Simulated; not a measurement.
Cs2PtC2:
```yaml
crystal:
  lattice:
    - [5.68668, 0.00000, 0.00000]
    - [-2.84334, 4.92481, 0.00000]
    - [0.00000, 0.00000, 5.21952]
  atoms:
    - { symbol: Cs, position: [0.33333, 0.66667, 0.27514] }
    - { symbol: Cs, position: [0.66667, 0.33333, 0.72486] }
    - { symbol: Pt, position: [0.00000, 0.00000, 0.00000] }
    - { symbol: C, position: [0.00000, 0.00000, 0.37880] }
    - { symbol: C, position: [0.00000, 0.00000, 0.62120] }
```

Relaxed with r²SCAN. Special points in fractions of this cell's reciprocal vectors: Γ (0.000, 0.000, 0.000); M (0.500, 0.000, 0.000); K (0.333, 0.333, 0.000); A (0.000, 0.000, 0.500); L (0.500, 0.000, 0.500); H (0.333, 0.333, 0.500).

List the band energies nearest the valence-band maximum at these points for r²SCAN in a plane-wave PAW code.

In eV from the valence-band maximum; about four levels below and three above (degenerate sets whole), none deeper than 8.9 eV; points with the same levels are listed once.

```csv
k,below,above
Γ,-2.66 -2.66 -2.12 -1.56 -1.56,2.36 3.17 4.06 4.06
M,-2.56 -1.72 -1.63 -1.59,2.06 2.51 3.27
K,-2.56 -2.56 -1.71 -1.66 -1.66,2.26 2.26 4.13
A,-1.57 -1.57 -0.07 -0.07,1.37 1.37 3.90
L,-1.63 -1.61 -0.05 0.00,1.47 2.21 4.34
H,-1.61 -1.61 -0.08 -0.08,1.82 1.82 4.34 4.34
```

Space group P-3m1. The first step of the workflow began from a Materials Project structure, measured or hypothetical; the Crystallography Open Database files this formula in space group No. 164, but the cells were not matched. Whether it is the stable phase at ambient conditions was not checked. The r²SCAN relaxation kept the symmetry of its start; whether a distortion lowers the energy is not shown. The run is not spin-polarised. Spin–orbit coupling is left out wherever it is not named.

Potentials: the later of the program's two PAW sets.
